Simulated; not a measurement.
Method: DFT PBE, scalar-relativistic, plane waves, PAW. Settings: cutoff 420 eV, Γ-centred meshes spaced at most about 0.3 Å⁻¹, and about 0.25 Å⁻¹ or finer for metals (2π included), Gaussian smearing. No spin polarisation.

These are static total energies at zero pressure.

**Question.** Order these relaxed structures of SrAuN₂ by energy, lowest first, with the energy over the lowest of them.
A.

```
CELL_PARAMETERS angstrom
4.86009 0.00000 0.00000
-2.43005 4.20897 0.00000
0.00000 0.00000 4.10715
ATOMIC_POSITIONS crystal
Sr 0.00000 0.00000 0.00000
Au 0.66667 0.33333 0.50000
N 0.33333 0.66667 0.64031
N 0.33333 0.66667 0.35969
```

B.

```
CELL_PARAMETERS angstrom
4.49963 0.00000 0.00000
0.00000 4.49963 0.00000
0.00000 0.00000 6.04588
ATOMIC_POSITIONS crystal
Sr 0.00000 0.00000 0.00000
Au 0.50000 0.50000 0.50000
N 0.00000 0.00000 0.59216
N 0.00000 0.00000 0.40784
```

C.

```
CELL_PARAMETERS angstrom
2.06593 1.19277 5.88669
-2.06593 1.19277 5.88669
0.00000 -2.38553 5.88669
ATOMIC_POSITIONS crystal
Sr 0.50000 0.50000 0.50000
Au 0.00000 0.00000 0.00000
N 0.10456 0.10456 0.10456
N 0.89544 0.89544 0.89544
```

**Answer.** A (0 meV/atom), B (288 meV/atom), C (457 meV/atom). Forms: A P-6m2; B P4/mmm; C R-3m. Counting N atoms around Au and Sr (those within 1.25 times the shortest such distance or 1.15 times the sum of covalent radii; a plus sign parts nearer from farther groups; the shortest distance is added where it exceeds 1.18 times the sum of covalent radii): A has Sr 6+6 from 3.2 Å, Au 6 from 2.9 Å; B has Sr 2, Au 8 from 3.2 Å; C has Sr 6, Au 2. A holds N–N pairs (shortest 1.15 Å); B holds N–N pairs as short as in free N₂ molecules (shortest 1.11 Å) (bonds between like non-metal atoms; other contacts aren't counted). All come from invented guesses.

These runs have no spin–orbit coupling, which can matter for Au. A magnetic state wasn't ruled out in cells without spin, among them P-6m2, P4/mmm, R-3m. Cells relaxed within their symmetry can be saddle points. Some types were kept out of the candidates beforehand, so the set may lack a known form.
